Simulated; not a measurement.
Input:

Mn3Si:
```xyz
4
Lattice="2.8958 0.0000 0.0000 0.0000 2.8958 0.0000 0.0000 0.0000 5.5705" Properties=species:S:1:pos:R:3 pbc="T T T"
Mn     0.0000     0.0000     4.0792
Mn     0.0000     0.0000     1.4913
Mn     1.4479     1.4479     0.0000
Si     1.4479     1.4479     2.7853
```
The run is spin-polarised.

This is the r²SCAN-relaxed structure.

Task: All from plane-wave PAW r²SCAN, unless another level is named. Give the magnetic order.

Result: ferrimagnetic.

Task: What about the Bader charges?

Result: Mn -0.09 to +0.37, Si -0.19 e.

Space group P4/mmm. The workflow started from a Materials Project entry (that database holds measured and hypothetical structures alike); the Crystallography Open Database copy checked does not list it. COD files the formula under space group No. 225, so this cell is another polymorph or a model. Its standing as an ambient phase is unchecked. The cell was relaxed with r²SCAN under the symmetry of its start, as lowered by the spin order; whether a distortion lowers the energy is not shown. Spin order of the final state: ferrimagnetic, chosen from 5 collinear starts compared on coarse meshes (ties went to the first, and starts can fall back to one state), not a proven ground state. Other orbital occupations within this spin state were not tried. For itinerant 3d metals, meta-GGAs of the SCAN family and hybrids are commonly reported to give too large moments.

Potentials: the later of the program's two PAW sets.
